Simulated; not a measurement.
Ce:
```
Ce
1.0
    0.00000     2.29587     2.29587
    2.29587     0.00000     2.29587
    2.29587     2.29587     0.00000
Ce
1
Direct
  0.00000   0.00000   0.00000
```

Relaxed with PBE+D3(BJ). Special points in fractions of this cell's reciprocal vectors: Γ (0.000, 0.000, 0.000); X (0.500, 0.000, 0.500); U (0.625, 0.250, 0.625); K (0.375, 0.375, 0.750); L (0.500, 0.500, 0.500); W (0.500, 0.250, 0.750).

List the band energies nearest the Fermi level at these points for the unnamed program at the PBE+D3(BJ) level (PAW).

In eV from the Fermi level; about four levels below and three above (degenerate sets whole), none deeper than 8.9 eV; points with the same levels are listed once.

```csv
k,below,above
Γ,-2.62 -0.33,0.39 0.39 0.39
X,-3.27 -2.61,0.55 0.69 0.69
U,-2.43 -0.49,0.51 0.64 0.65
L,-2.23 -0.23,0.49 0.49 0.84
W,-1.35 -0.01 -0.01,0.20 0.77 0.77
```

Space group Fm-3m (fcc (Cu type)). Symmetry was held in the PBE+D3(BJ) relaxation. The workflow began spin-polarised and lost its moments. The volume lies over 15 % below that of the usual cell of this phase: another minimum, or an error of the functional. The 4f shell is in the valence. No Hubbard U is applied. The pairwise dispersion correction was not fitted to metals. Spin–orbit coupling is left out wherever it is not named.

Potentials: the earlier of the program's two PAW sets.
